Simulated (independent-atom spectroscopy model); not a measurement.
X-ray reflectivity of AlN / In₂O₃ / GaAs

Simulated: specular X-ray reflectivity by Parratt recursion with Névot-Croce roughness and Henke factors; no beam divergence or background; θ is the grazing angle of incidence, not 2θ. Photon energy 8047.8 eV; layers from the top.

| layer | density (g/cm³) | thickness (nm) | roughness of its top (nm) |
| --- | --- | --- | --- |
| AlN | 3.22 | 52.9 | 0.28 |
| In₂O₃ | 6.86 | 8.83 | 0.84 |
| GaAs | 5.32 | substrate | 0.41 |

(θ (°), log₁₀ R): (0.070, 0.00), (0.090, 0.00), (0.110, -0.01), (0.130, -0.01), (0.150, -0.01), (0.170, -0.01), (0.190, -0.01), (0.210, -0.02), (0.230, -0.02), (0.250, -0.04), (0.270, -1.44), (0.290, -0.27), (0.310, -0.28), (0.330, -0.51), (0.350, -0.81), (0.370, -0.59), (0.390, -1.27), (0.410, -1.07), (0.430, -0.98), (0.450, -1.79), (0.470, -1.63), (0.490, -1.40), (0.510, -2.02), (0.530, -2.73), (0.550, -1.94), (0.570, -2.14), (0.590, -2.93), (0.610, -2.86), (0.630, -2.53), (0.650, -2.43), (0.670, -2.77), (0.690, -3.78), (0.710, -2.58), (0.730, -2.43), (0.750, -3.06), (0.770, -3.39), (0.790, -2.55), (0.810, -2.63), (0.830, -3.78), (0.850, -3.12)

The reflectivity stays below one half from 0.33° on. Away from its ends the grid shows 9 minima deeper than 0.02 in log₁₀ R, and log₁₀ R is -3.1 at 0.85°. Above the critical angle this step would barely resolve the fastest fringes.
